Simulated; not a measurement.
VCo3 (Cu3Au type, Pm-3m) at seven volumes, the unnamed program at the LDA level (PAW), scaled uniformly. One row is withheld.

```csv
V (Å³/atom),P (GPa)
9.198,?
9.501,21.37
9.804,9.80
10.107,-0.02
10.411,-8.35
10.714,-15.40
11.017,-21.37
```

Task: Fit the shown pressures and predict the withheld one.

Result: P = (3/2)B₀(x^(7/2) − x^(5/2))[1 + (3/4)(B′ − 4)(x − 1)] with x = (V₀/V)^(2/3). Least squares on the six rows gives V₀ = 10.107 Å³/atom, B₀ = 301 GPa, B′ = 4.51. At V = 9.198, x = 1.0648 and P = 35.11 GPa. The run itself gave 35.02 GPa.

The first step of the workflow began from a Materials Project structure, measured or hypothetical; the Crystallography Open Database copy checked does not list it. With V and Co taken as one species the cell has the higher symmetry Fm-3m, so it may be an ordered model of a mixed-site phase. Whether it is the stable phase at ambient conditions was not checked. Symmetry was held in the LDA relaxation; of distortions, only those at the zone centre were tested. No spin polarisation was allowed.

Potentials: the earlier of the program's two PAW sets. The files were generated under PBE; for other functionals the program regenerates the frozen cores, and for LDA and PBEsol the local potential too.
